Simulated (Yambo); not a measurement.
Input:

```xyz
4
Lattice="1.3860 0.8002 4.5206 -1.3860 0.8002 4.5206 0.0000 -1.6005 4.5206" Properties=species:S:1:pos:R:3 pbc="T T T"
Li     0.0000     0.0000     0.0000
O      0.0000     0.0000     3.2629
O      0.0000     0.0000    10.2989
Co     0.0000     0.0000     6.7809
```

Workflow: PBEsol (pw.x of Quantum ESPRESSO, ONCV potentials, scalar-relativistic), then G0W0 in Yambo (6×6×6 Γ-centred k mesh, bands 6 to 81 and a 10 Ry block in the screening, 81 bands in G with the Bruneval-Gonze terminator, plasmon pole fitted at 27.2 eV).

Task: Give the PBEsol and G0W0 gaps between the band edges found on this mesh, and say where the edges lie.

Result: Edges: (0.333, 0.333, -0.5) → (0.167, 0.167, -0.5). PBEsol: 1.09 eV; G0W0: 2.07 eV. The mesh misses an edge: along a dense path the PBEsol gap is 0.98 eV. Convergence of the G0W0 settings was not tested. The 3d shell has no Hubbard U; the runs are without spin polarisation, and magnetic order was not tried.

Geometry strained from the cell relaxed with PBEsol, atoms relaxed again.
